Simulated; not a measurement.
**Zn8Au5: gradients before and after relaxing the atoms**

Start: an entry of the Crystallography Open Database (COD), taken as it stands.

Space group I-43m (No. 217); a = 9.2700 Å.

```csv
site,Wyckoff,site symmetry,x,y,z
Zn1,8c,.3m,0.1089,0.1089,0.1089
Zn5,24g,..m,0.3128,0.3128,0.0366
Au17,8c,.3m,0.3280,0.3280,0.3280
Au21,12e,2.mm,0.3558,0.0000,0.0000
```

One atom of each set is listed; the run and its k-mesh use a cell of 26 atoms with edges of 8.03, 8.03, 8.03 Å.

All values are calculated (DFT, PBE, plane waves and PAW, scalar-relativistic, 420 eV cutoff, Γ-centred 5×5×5 k-points, Fermi–Dirac smearing 0.05 eV), not measured.

The largest force at the start is 0.81 eV/Å. Relaxing the ions at fixed cell moves them by 0.258 Å at most (atom 17, Au) and 0.126 Å rms.

| site | moved (Å) | first shell before | first shell after | V_zz before (10²¹ V/m²) | η before |
| --- | --- | --- | --- | --- | --- |
| Zn1 | 0.002 | 6 Au at 2.70–2.73 Å, 6 Zn at 2.76–2.86 Å | 7 Au at 2.67–3.26 Å, 6 Zn at 2.83–2.85 Å | 4.45 | 0.00 |
| Zn5 | 0.108 | 6 Au at 2.65–2.97 Å, 5 Zn at 2.76 Å | 6 Au at 2.60–2.96 Å, 5 Zn at 2.72–2.83 Å | -4.02 | 0.57 |
| Au17 | 0.258 | 9 Zn at 2.67–2.73 Å, 3 Au at 2.83 Å | 10 Zn at 2.60–3.26 Å, 3 Au at 2.90 Å | 7.03 | 0.00 |
| Au21 | 0.037 | 10 Zn at 2.65–2.97 Å, 3 Au at 2.67–2.83 Å | 10 Zn at 2.66–2.96 Å, 3 Au at 2.75–2.90 Å | 13.54 | 0.83 |

**Question.** What are V_zz and η after the relaxation?

**Answer.** 

```csv
site,V_zz after,η after,change of V_zz
Zn1,4.03,0.00,-0.42
Zn5,-4.48,0.62,-0.46
Au17,9.14,0.00,+2.11
Au21,12.35,0.93,-1.19
```

The largest change of V_zz is on Au17, from 7.03 to 9.14. In per cent, |V_zz| changes by -9 to +11 on Zn, -9 to +30 on Au (all sites that start above 2).

The run finds no gap above 0.1 eV (a metal, or nearly one), so the gradients can move by 10 % or more with the k-mesh. Spin–orbit coupling is left out, which by the program's warning shifts gradients at and beside heavy atoms such as Au by some per cent, and by up to a factor of two.
Before: At this cell the PBE pressure is 7 GPa, so with PBE the cell would grow if it were relaxed.
After: At this cell the PBE pressure is 6 GPa, so with PBE the cell would grow if it were relaxed.

Cost: of two timed runs behind this (inputs of 26 atoms), the shorter took 3.5 min of wall time and the longer 11 min, on 2 threads of Arm Neoverse N1. Launch command: `dft run input.yaml --threads 2 --pin off --max-ram 5120MiB --backend cpu --events-out ev --progress --plain --runs-dir out`. The hosts were shared, and the program was a development build.
